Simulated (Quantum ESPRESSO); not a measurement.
```
CELL_PARAMETERS angstrom
      5.37484     0.00000     0.00000
     -2.68742     4.65475     0.00000
      0.00000     0.00000     4.86527
ATOMIC_POSITIONS crystal
  Rb 0.66667 0.33333 0.00000
  Sr 0.00000 0.00000 0.50000
  C  0.33333 0.66667 0.50000
  O  0.47765 0.95530 0.50000
  O  0.47765 0.52235 0.50000
  O  0.04470 0.52235 0.50000
  F  0.00000 0.00000 0.00000
```
The cell was made here from a computed Materials Project entry: O4 and its equivalents moved by 0.04 Å along (0.00, 1.00, 0.00), space group kept. The parent is RbSrCO3F in P-6m2; whether this form has been observed was not checked. Stability against distortions was not tested.

A lattice sum over point charges, one formal value an element (Rb +1, Sr +2, C +4, O -2, F -1), with no Sternheimer factor, costs far less than a self-consistent run. Taken along the main axis of each site's self-consistent tensor, it gives:

| site | V along that axis, point charges (a.u.) |
|---|---|
| Rb (atom 1) | -0.032 |
| Sr (atom 2) | 0.002 |
| C (atom 3) | 0.350 |
| O (atoms 4, 5, 6) | 0.400 |
| F (atom 7) | 0.053 |

Task: How do the values of a PBE PAW density (pw.x of a modified build of Quantum ESPRESSO, JTH datasets) with the all-electron reconstruction of Petrilli and co-workers compare?

Result: 
| site | Vzz, PAW (a.u.) | PAW over point charges |
|---|---|---|
| Rb | -0.463 | 15 |
| Sr | -0.147 | – |
| C | 0.341 | 1.0 |
| O | 1.282 | 3.2 |
| F | 0.067 | 1.3 |
  Cores are frozen. Against all-electron runs on small test molecules, this scheme's |Vzz| missed by +9 % on C, −2 to +6 % on O, −6 to +4 % (−29 % in KF) on F. Rb, Sr had no test against all-electron runs.
